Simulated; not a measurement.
One crystal and one scan (scan of one atom of the cell) at two levels, PBE (plane waves to 420 eV, PAW, scalar-relativistic) and r2SCAN (plane waves to 500 eV, PAW, scalar-relativistic), each from its own relaxed cell and on its own mesh. The cell shown is that of PBE.

Relaxed ZrN (rock salt):

```yaml
crystal:
  lattice:
    - [0.00000, 2.29761, 2.29761]
    - [2.29761, 0.00000, 2.29761]
    - [2.29761, 2.29761, 0.00000]
  atoms:
    - { symbol: N, position: [0.00000, 0.00000, 0.00000] }
    - { symbol: Zr, position: [0.50000, 0.50000, 0.50000] }
```

In this cell atom 1 (N, nearest neighbour Zr at 2.298 Å; its periodic images, 3.2 Å or more away, move with it) is moved by s along Cartesian z, unit vector (0.000, 0.000, 1.000); all other atoms and the cell stay fixed.

E stands for the smeared free energy. The PAW data are the program's earlier set. ZrN is run without spin polarisation. ZrN was relaxed with its symmetry unable to fall. With partly filled bands, energies and forces of such displacements shift with the k mesh and the smearing. Percentages come from the unrounded values. Both scans cover s from -0.230 to 0.230 Å.

| quantity | PBE | r2SCAN | PBE − r2SCAN |
|---|---|---|---|
| Lattice constant a (Å) | 4.595 | 4.586 | +0.009 (+0.2 %) |
| Energy at s = 0.230 Å (meV/cell) | 271 | 282 | -11 (-4 %) |
| Force along the line at s = -0.230 Å (eV/Å) | 2.412 | 2.509 | -0.097 (-3.9 %) |
| Force constant k = d²E/ds² at s = 0 (finite differences) (eV/Å²) | 10.14 | 10.61 | -0.47 (-4.4 %) |
| Zone-centre optical wavenumber from k (cm⁻¹) | 477 | 487 | -10 (-2.2 %) |

PBE gives the lower value for: energy at s = 0.230 Å; force along the line at s = -0.230 Å; force constant k = d²E/ds² at s = 0; zone-centre optical wavenumber from k. They agree on: lattice constant a (within 0.2 %). Both give the same symmetry of the curve: even: the same for both signs.

ΔE (meV/cell), each from the undisplaced structure of its own level:

| s (Å) | PBE | r2SCAN |
|---|---|---|
| -0.230 | 271 | 282 |
| -0.184 | 172 | 180 |
| -0.138 | 96 | 101 |
| -0.092 | 43 | 45 |
| -0.046 | 11 | 11 |
| 0.000 | 0 | 0 |
| 0.046 | 11 | 11 |
| 0.092 | 43 | 45 |
| 0.138 | 96 | 101 |
| 0.184 | 172 | 180 |
| 0.230 | 271 | 282 |

(A displaced cell: forces are minus the slopes of the energy, force constants its curvatures, and phonons follow from these.)
